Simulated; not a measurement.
MgF$_{2}$:
```
MgF2
1.0
    4.69803     0.00000     0.00000
    0.00000     4.69803     0.00000
    0.00000     0.00000     3.09267
Mg F
2 4
Direct
  0.00000   0.00000   0.00000
  0.50000   0.50000   0.50000
  0.30357   0.30357   0.00000
  0.19643   0.80357   0.50000
  0.69643   0.69643   0.00000
  0.80357   0.19643   0.50000
```

Relaxed with PBE.

Problem. Give charges and volumes of the symmetry-independent atoms from Bader basins, plane-wave PAW PBE.

Solution. 

```tsv
atom	Bader charge (e)	Bader volume (Å³)
Mg1	+1.78	4.7
F3	-0.89	14.7
```

Space group P4_2/mnm (rutile). The PBE relaxation kept the symmetry of its start.

Potentials: the later of the program's two PAW sets.
